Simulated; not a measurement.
TaRu (CsCl type) was relaxed and computed twice (plane waves, PAW), once with LDA and once with PBEsol.

```json
[
 {"": "cell", "run 1": "a = b = c = 3.1394 Å, α = β = γ = 90.00°", "run 2": "a = 3.118 Å, b = 3.118 Å, c = 3.118 Å, α = 90.00°, β = 90.00°, γ = 90.00°"},
 {"": "ΔH_f (eV/atom)", "run 1": "-0.26", "run 2": "-0.25"},
 {"": "B₀ by P(V) fit (GPa)", "run 1": "272", "run 2": "286"},
 {"": "highest Γ mode, no LO–TO term (cm⁻¹)", "run 1": "146", "run 2": "145"}
]
```

Which run used which functional?

Run 1 is PBEsol, run 2 is LDA.

Standing as an ambient phase not checked: TaRu, CsCl type. Unstable at this level: TaRu, CsCl type with PBEsol; TaRu, CsCl type with LDA. All cells were relaxed under the symmetry of their starts (and spin orders); stability against distortions was not tested throughout. Rows with no word on spin ran without spin polarisation. Spin–orbit coupling is left out wherever it is not named.

Potentials: the later of the program's two PAW sets.

The program is a plane-wave DFT code.

Formation energies count from the lowest solids of the elements computed at the same level, not from gases.
